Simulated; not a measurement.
Problem. Ti$_{2}$N (anti-rutile, P4_2/mnm) is relaxed with plane-wave PAW r²SCAN. What lattice parameters of the conventional cell result?

Solution. a = 4.935 Å, c = 3.023 Å.

Problem. Give the free coordinates with the occupied sites.

Solution. In one choice of origin and axes:

```csv
atom,site,symmetry,x,y,z
Ti,4f,m.2m,0.2970,0.2970,0.0000
N,2a,m.mm,0.0000,0.0000,0.0000
```

Problem. Is it a metal or does it have a gap at this level?

Solution. No gap at this level.

The workflow started from a Materials Project entry (that database holds measured and hypothetical structures alike); the Crystallography Open Database files this formula in space group No. 136, but the cells were not matched. Its standing as an ambient phase is unchecked. The r²SCAN relaxation kept the symmetry of its start; whether a distortion lowers the energy is not shown. No spin polarisation was allowed.

Potentials: the earlier of the program's two PAW sets.
